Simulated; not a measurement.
Formation energy from PBEsol minus that from r²SCAN (eV/atom), each on its own relaxed cell (plane waves, PAW; no spin–orbit coupling, no Hubbard U), over 24 phases of the class «nitrides»: what sign and size do you expect?

Mean 0.06 eV/atom, median 0.07 eV/atom, mean absolute 0.08 eV/atom; eight in ten lie between -0.03 and 0.14 eV/atom, and 79 % are above zero.

Some cases that may be named, with their rank among the 24 from the lowest: W3N4, Pm-3m (N on 1b, N on 3d, W on 3c) -0.11 eV/atom (rank 1); Ta2N, P-31m (Ta on 6k, N on 2d, N on 1a) -0.02 eV/atom (rank 4); Si3N4, P6_3/m (Si on 6h, N on 2c, N on 6h) 0.06 eV/atom (rank 10); InGaN2, P3m1 (In on 1a, Ga on 1c, N on 1c, N on 1a) 0.07 eV/atom (rank 13); Mn3ZnN, anti-perovskite 0.11 eV/atom (rank 16); CaZrN2, R-3m (Ca on 3a, Zr on 3b, N on 6c) 0.11 eV/atom (rank 17).

The phases are those computed here (of each formula those with measured values and the lowest at some level), not a balanced benchmark, and neither functional is the truth. Pairs that end in unlike spin orders or unlike minima (c/a over 6 % apart, 30 % for weakly bound crystals), magnets with 4f shells, solids of gases and phases set aside for tests are left out.

2 of the phases carry moments, in the orders computed and without U.

Spin orders computed, not proven ground states: Mn3ZnN, anti-perovskite with PBEsol ferromagnetic; Mn3ZnN, anti-perovskite with r²SCAN ferromagnetic. Standing as an ambient phase not checked: W3N4, Pm-3m (N on 1b, N on 3d, W on 3c); Ta2N, P-31m (Ta on 6k, N on 2d, N on 1a); InGaN2, P3m1 (In on 1a, Ga on 1c, N on 1c, N on 1a); Mn3ZnN, anti-perovskite; CaZrN2, R-3m (Ca on 3a, Zr on 3b, N on 6c). Perhaps ordered models of mixed-site phases: InGaN2, P3m1 (In on 1a, Ga on 1c, N on 1c, N on 1a). Unstable at this level: W3N4, Pm-3m (N on 1b, N on 3d, W on 3c) with PBEsol. All cells were relaxed under the symmetry of their starts (and spin orders); stability against distortions was not tested throughout. Named crystals with no word on spin ran without spin polarisation. Spin–orbit coupling is left out wherever it is not named.

Potentials: the later of the program's two PAW sets.

The program is a plane-wave DFT code.

Formation energies count from the lowest solids of the elements computed at the same level, not from gases.

The manganese reference at this level is a Cmcm phase, not α-Mn.
